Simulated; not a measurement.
Given:

LuIr$_{2}$:
```xyz
6
Lattice="0.0000 3.7574 3.7574 3.7574 0.0000 3.7574 3.7574 3.7574 0.0000" Properties=species:S:1:pos:R:3 pbc="T T T"
Ir     0.9394     0.9394     0.9394
Ir     0.9394     2.8181     2.8181
Ir     2.8181     2.8181     0.9394
Ir     2.8181     0.9394     2.8181
Lu     3.7574     3.7574     3.7574
Lu     5.6361     5.6361     5.6361
```

This is the PBE-relaxed structure.

### Question
All from the unnamed program at the PBE level (PAW), unless another level is named. Predict the formation energy from the elements (no fitted shifts).

### Answer
-785 meV/atom.

### Question
Next, the density of states at the Fermi level?

### Answer
0.51 states/eV per atom (mean over ±0.08 eV).

Space group Fd-3m (cubic Laves (MgCu2 type)). The workflow started from an entry of the Crystallography Open Database (COD). Whether it is the stable phase at ambient conditions was not checked. The cell was relaxed with PBE under the symmetry of its start; its stability against distortions is not shown here. The run is not spin-polarised. The references are the lowest solids computed at this level, not always the standard phases. Scalar-relativistic: spin–orbit coupling is off unless named, which matters more the heavier the elements.

Potentials: the later of the program's two PAW sets.
